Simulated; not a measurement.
TiPbO3 (cubic perovskite)

```xyz
10
Lattice="7.9331 0.0000 0.0000 3.9665 3.9665 0.0000 0.0000 0.0000 3.9665" Properties=species:S:1:pos:R:3 pbc="T T T"
Pb     0.0000     0.0000     0.0000
Pb     3.9665     0.0000     0.0000
Ti     9.9164     1.9833     1.9833
Ti     5.9498     1.9833     1.9833
O      7.9331     1.9833     1.9833
O      3.9665     1.9833     1.9833
O      9.9164     1.9833     0.0000
O      5.9498     1.9833     0.0000
O      1.9833     0.0000     1.9833
O      5.9498     0.0000     1.9833
```

A phonon eigenvector at M = (0.5, 0.5, 0.0) is frozen into this cell: atom i moves by Q times the vector below, so Q is the largest atomic displacement, in Å. The cell is held. (q is in reciprocal vectors of the primitive cell; the cell shown is doubled to hold the pattern.)

| atom | x | y | z |
|---|---|---|---|
| O5 | 1.000 | 0.000 | 0.000 |
| O6 | -1.000 | 0.000 | 0.000 |
| O9 | 0.000 | -1.000 | 0.000 |
| O10 | 0.000 | 1.000 | 0.000 |

Atoms not listed stay in place.

These are PBE (plane waves to 420 eV, PAW, scalar-relativistic) values and carry that method's errors. k mesh 8×8×8 (Γ-centred), Fermi-Dirac smearing 0.05 eV. E stands for the smeared free energy. Spin-orbit coupling is left out, though Pb is heavy. The PAW data are the program's earlier set. This is a high-temperature form of TiPbO3. TiPbO3 is run without spin polarisation. TiPbO3 was relaxed with its symmetry unable to fall. The zero of ΔE is the undisplaced structure.

```tsv
Q (Å)	ΔE (meV/cell)
-0.1000	235.3
-0.0833	159.1
-0.0667	99.4
-0.0500	withheld
-0.0333	24.0
-0.0167	6.0
0.0000	0.0
0.0167	6.0
0.0333	24.0
0.0500	withheld
0.0667	99.4
0.0833	159.1
0.1000	235.3
```

Problem. Fit an even polynomial form (powers 2, 4) to the given rows and predict ΔE at Q = -0.0500.

Solution. Least squares on the 11 given rows: ΔE = (21450)·Q² + (208500)·Q⁴, in meV/cell with Q in Å; root-mean-square residual 0.12 meV/cell. At -0.0500 the fit gives 54.9 meV/cell; the calculation gives 54.8 meV/cell, so the interpolation is off by 0.1 (+0.2 %). The quadratic term alone would give 53.6 meV/cell.

(A displaced cell: forces are minus the slopes of the energy, force constants its curvatures, and phonons follow from these.)
